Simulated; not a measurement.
# TiAl3-type RaMg₃

Level of theory: DFT, PBE, scalar-relativistic, no spin polarisation; plane waves to 600 eV with PAW datasets, 8×8×8 k-mesh, Gaussian smearing of 0.05 eV. The datasets are the program's generated set soft_2.

```
Ra Mg
1.0
    -2.84159    2.84159    4.03539
     2.84159   -2.84159    4.03539
     2.84159    2.84159   -4.03539
Ra Mg
1 3
Direct
  0.00000 0.00000 0.00000
  0.50000 0.50000 0.00000
  0.75000 0.25000 0.50000
  0.25000 0.75000 0.50000
```

The structure was built from a prototype; whether the compound forms in it isn't claimed.

Path: Γ–X–P–N–Γ–M–S | S0–Γ | X–R | G–M, with Γ = (0.000, 0.000, 0.000), X = (0.000, 0.000, 0.500), P = (0.250, 0.250, 0.250), N = (0.000, 0.500, 0.000), M = (0.500, 0.500, -0.500), S = (0.374, 0.626, -0.374), S0 = (-0.374, 0.374, 0.374), R = (-0.248, 0.248, 0.500), G = (0.500, 0.500, -0.248) in reciprocal vectors of the calculation's cell.

Task: Is it a metal or an insulator, and if it has a gap, where are the band edges on this path?

Result: A metal: bands cross the Fermi level.

Bands as a text map, energy in eV from the Fermi level (dashes), each leg drawn with the same width:
```
  3.71 |            *****       **                ****  **       *******     
  3.43 | *  *     **    ***    ***   *  *      ***   *         **       **   
  3.14 |    ******      * **       *    *******       **  * ***           ***
  2.86 |*    ***********   ** * * * *    *************  ** ******************
  2.57 |  ***    *      ***  *   *    ***     **  ** *        *          *   
  2.29 | ****     *  ***  ***  *   * ****       **    *** *    ** ****  *    
  2.00 | **        **      ****      **         ****   * **     **    **     
  1.71 |***  *    * *        **   *****  *     *    *   * **   *  *   * *    
  1.43 |         *   *  *** *  *   *          *        * **   *    ***   *   
  1.14 | *    * *     **   *    **** *    * **       ** **   *     ***    *  
  0.86 |**     *    **  *  **    *  **     *          *  ****    **   *    **
  0.57 |           *     **  ****                       *       *      **    
  0.29 |  *      **                   *              * *      **         **  
  0.00 |----*****----------------***----***************-***-**-------------**
 -0.29 |****     *        *******  *****      *******    ***  *           *  
 -0.57 |   *      *      *  *          *                *      *         *   
 -0.86 |  *        *    *  *      *   *                  *      *       *    
 -1.14 |   **       *  *  *            **              **        *    **     
 -1.43 |    *        **          *      *                         ****       
 -1.71 |     *          **      *        *            **                     
 -2.00 |      **********                  *******    *      *****************
 -2.29 |       ******* *       *           **********       *******  ********
 -2.57 |            *****     *                   **             ******      
 -2.86 |         ***    ******                ****  *         ***      ***   
 -3.14 |      ***         **              ****       *      **            ***
 -3.43 |                    **                                               
 -3.71 |     *                *          *            *                      
 -4.00 |                       *                                             
        Γ      X      P      N      Γ      M      SS       ΓX      RG       M
```

These numbers lack spin–orbit coupling.

Run time: the PBE single point behind this (4 atoms in its input) took 2.5 min (wall time) on 2 threads (processor not recorded). The program was a development build.
